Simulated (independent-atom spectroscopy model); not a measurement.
# Rb₂WCl₆: X-ray fluorescence

Material: Rb₂WCl₆, density 3.819 g/cm³ (from a cell in the Crystallography Open Database). Simulated primary fluorescence of a thick homogeneous sample (Sherman equation, xraylib cascade cross sections); no secondary enhancement or detector response. Only a fixed set of main lines is modelled (Kα, Kβ; from Sc Lℓ, Lη, Lα, Lβ1-4,6,15, Lγ1-3; from Gd Mα and Mβ, which are rough), and Siegbahn partners within 80 eV are merged at their weighted mean. Lines under 1 keV or 0.3 % are left out.

Conditions: 30 keV photons, incidence 45°, take-off 45° from the surface.

```
energy (keV)  assignment  relative intensity  depth (μm)
       1.694    Rb Lα1,2                0.32         1.9
       1.773     W Mα1,2                0.38         2.1
       7.387        W Lℓ                0.50          11
       8.391     W Lα1,2                14.6          15
       9.525       W Lβ4                 2.5          20
       9.672       W Lβ1                14.1          20
       9.819       W Lβ3                 3.4          21
       9.960    W Lβ2,15                 3.8          22
      11.285       W Lγ1                 2.4          19
      11.646     W Lγ2,3                 1.2          16
      13.375    Rb Kα1,2               100.0          20
      14.958    Rb Kβ1,3                19.7          26
      15.185      Rb Kβ2                 2.3          26
```

The depth is the 1/e sampling depth of each line in this geometry.

No peak is listed for Cl: its lines are not excited, lie outside the range or fall under the cut.
